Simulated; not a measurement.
Clean, relaxed (001) surface of Ti2C, space group R-3m (No. 166) (top face towards +c; atoms held fixed, by place in the list: 1, 2, 3):

```yaml
crystal:
  lattice:
    - [3.08351, 0.00000, 0.00000]
    - [-1.54176, 2.67040, 0.00000]
    - [0.00000, 0.00000, 24.10510]
  atoms:
    - { symbol: Ti, position: [0.33333, 0.66667, 0.35262] }
    - { symbol: C, position: [0.00000, 0.00000, 0.39987] }
    - { symbol: Ti, position: [0.66667, 0.33333, 0.44712] }
    - { symbol: Ti, position: [0.00000, 0.00000, 0.55151] }
    - { symbol: C, position: [0.66667, 0.33333, 0.60030] }
    - { symbol: Ti, position: [0.33333, 0.66667, 0.64551] }
```

Method: DFT PBE, scalar-relativistic, plane waves, PAW. Cutoff 420 eV; k points 12×12×1 on the computed 6-atom cell (Γ-centred); Gaussian smearing, width 0.10 eV; no spin polarisation. A dipole correction removes the field between periodic images along c.

C (atom) is put at the bridge (Ti-Ti) at (0.83, 0.67) site, one adsorbate per 8.2 Å², and relaxed. E_ads counts from the clean slab and the free adsorbate (spin-polarised where it has unpaired electrons); negative means bound. Heights count from the highest slab atom after relaxation. Bonded neighbours lie within 1.25 times the sum of covalent radii (1.35 for H) and, on that scale, within 12 % of the closest. With the adsorbate the cell is lengthened along c to keep the vacuum.

Question: How strongly does it bind, and where does its anchoring atom end?

Answer: -5.58 eV; at (0.00, 0.99), 3 bonded neighbours (Ti).

Question: How high does its anchoring atom sit over the highest slab atom, and what is the shortest contact with the surface?

Answer: 0.82 Å; C–Ti 1.96 Å.

Question: The clean face has a work function of 4.51 eV. How does the adsorbate change it?

Answer: By +1.94 eV.

Each end is the local minimum or symmetric point that its start leads to. The slab is only 7.1 Å thick, so the energies aren't converged with thickness.

The adsorbed runs have no spin polarisation, so weakly bound open-shell ends lie too high.

Wall times, where recorded: PBE cell relaxation (3 atoms), 68 s on one thread; PBE relaxation (4 runs, 6 to 7 atoms), 26 s to 7.9 min each on one thread; PBE single point, 2.5 min on 4 threads. They ran on Intel Xeon 6975P-C (Granite Rapids) or Intel Xeon at 2.7 GHz (where recorded). Launch command of the longest: `dft run input.yaml --threads 1 --pin off --max-ram 2560MiB --backend cpu --events-out ev --progress --plain --runs-dir out`. The times give a sense of scale, and aren't a controlled comparison. Some hosts were shared with other jobs. The program was a development build.
